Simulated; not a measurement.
Input:

KYTe$_{2}$:
```
CELL_PARAMETERS angstrom
      2.24627     1.29688     8.17051
     -2.24627     1.29688     8.17051
      0.00000    -2.59377     8.17051
ATOMIC_POSITIONS crystal
  K  0.50000 0.50000 0.50000
  Y  0.00000 0.00000 0.00000
  Te 0.26338 0.26338 0.26338
  Te 0.73662 0.73662 0.73662
```

This is the r²SCAN-relaxed structure. Tensor components refer to the Cartesian frame of this cell.

Problem. All from plane-wave PAW r²SCAN, unless another level is named. Give the hole effective mass, band 1 of 2 at the edge.

Solution. 0.57 along x, 1.8 along z (mₑ).

Problem. Give the smallest direct gap on the standard path.

Solution. 2.56 eV.

Problem. Next, the hole effective mass with spin–orbit coupling?

Solution. 0.23, 0.23, 1.7 mₑ (principal values).

Problem. Give the conduction-band minimum.

Solution. at F (3 equivalent valleys).

Space group R-3m. The first step of the workflow began from a Materials Project structure, measured or hypothetical; the Crystallography Open Database copy checked does not list it. Whether it is the stable phase at ambient conditions was not checked. The cell was relaxed with r²SCAN under the symmetry of its start; whether a distortion lowers the energy is not shown. No spin polarisation was allowed. Spin–orbit coupling is left out wherever it is not named.

Potentials: the later of the program's two PAW sets.
